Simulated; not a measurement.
KNbO$_{3}$ in space group Amm2 (No. 38; K on 2b, Nb on 2a, O on 4d, O on 2b) at seven volumes, PBE (plane waves, PAW), shape and atoms relaxed at each. One row is withheld.

```
V (Å³/atom)  P (GPa)
-----------  -------
12.242         13.73
12.645          7.68
13.049          3.20
13.452          0.00
13.856         -2.14
14.260             ?
14.663         -4.17
```

Q: Fit the shown pressures and predict the withheld one.

A: P = (3/2)B₀(x^(7/2) − x^(5/2))[1 + (3/4)(B′ − 4)(x − 1)] with x = (V₀/V)^(2/3). Least squares on the six rows gives V₀ = 13.456 Å³/atom, B₀ = 86.7 GPa, B′ = 11.97. At V = 14.260, x = 0.9620 and P = -3.46 GPa. The run itself gave -3.45 GPa.

The first step of the workflow began from a Materials Project structure, measured or hypothetical; the Crystallography Open Database files this formula in space group No. 38, but the cells were not matched. Whether it is the stable phase at ambient conditions was not checked. The cell was relaxed with PBE under the symmetry of its start; whether a distortion lowers the energy is not shown. The run is not spin-polarised.

Potentials: the later of the program's two PAW sets.
